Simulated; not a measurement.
ZnSnAs₂ (chalcopyrite, I-42d) at seven volumes, the unnamed program at the LDA level (PAW), shape and atoms relaxed at each. One row is withheld.

```
V (Å³/atom)  P (GPa)
-----------  -------
22.080          7.76
22.808             ?
23.535          2.16
24.263          0.00
24.991         -1.82
25.719         -3.35
26.447         -4.65
```

Q: Fit the shown pressures and predict the withheld one.

A: P = (3/2)B₀(x^(7/2) − x^(5/2))[1 + (3/4)(B′ − 4)(x − 1)] with x = (V₀/V)^(2/3). Least squares on the six rows gives V₀ = 24.263 Å³/atom, B₀ = 66.0 GPa, B′ = 4.68. At V = 22.808, x = 1.0421 and P = 4.72 GPa. The run itself gave 4.72 GPa.

The workflow started from an entry of the Crystallography Open Database (COD). Whether it is the stable phase at ambient conditions was not checked. The LDA relaxation kept the symmetry of its start; whether a distortion lowers the energy is not shown. Spin–orbit coupling is left out wherever it is not named.

Potentials: the later of the program's two PAW sets.
